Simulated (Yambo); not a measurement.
Data:

```
CELL_PARAMETERS angstrom
      3.15430     0.00000     0.00000
     -1.57715     2.73170     0.00000
      0.00000     0.00000    16.10000
ATOMIC_POSITIONS crystal
  S  0.66667 0.33333 0.90263
  S  0.66667 0.33333 0.09737
  Mo 0.00000 0.00000 0.00000
```

Workflow: PBE (pw.x of Quantum ESPRESSO, ONCV potentials, no spin-orbit coupling), then G0W0 in Yambo (6×6×1 Γ-centred k mesh, bands 2 to 94 and a 6 Ry block in the screening, 94 bands in G with the Bruneval-Gonze terminator, plasmon pole fitted at 27.2 eV, slab-truncated Coulomb interaction, stochastic integration of W near q = 0).

Q: Give the PBE and G0W0 gaps between the band edges found on this mesh, and say where the edges lie.

A: Edges: K → K. PBE: 1.78 eV; G0W0: 2.58 eV. Convergence of the G0W0 settings was not tested. Spin-orbit splittings are left out.

Geometry relaxed with PBE+D3(BJ).
